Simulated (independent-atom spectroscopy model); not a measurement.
Calculated: angle-resolved photoelectron peak ratio of a uniform film on a substrate, with effective attenuation lengths from TPP-2M inelastic mean free paths (nominal band gaps) corrected for elastic scattering by the single-scattering albedo, Dirac-Hartree-Slater cross sections, magic-angle geometry in the dipole approximation. Angles are from the surface normal. Film Ti (4.41 g/cm³) on Al₂O₃ (3.95 g/cm³), photon energy 1486.7 eV, peaks Ti 2p3/2 (film) and O 1s (substrate).

Attenuation lengths: 1.84 nm for the film peak in the film, 1.72 nm for the substrate peak in the film and 2.06 nm in the substrate.

Q: The model is R = R∞·[1 − exp(−d/(L_f cos θ))]/exp(−d/(L_s cos θ)), with L_f and L_s the lengths of the film and substrate peaks in the film, and R∞ = 1.242 the ratio of the two bulk signals. How thick is the film?

```
emission angle (°)  film/substrate ratio
                 0                  17.5
                10                  18.3
                20                  21.1
                30                  27.5
                40                  42.2
                45                  57.3
                50                  85.0
                55                   143
```

A: d = 4.7 nm. At normal emission 1 − exp(−d/L_f) = 0.922 and exp(−d/L_s) = 0.0653, which gives R ≈ 17.5.
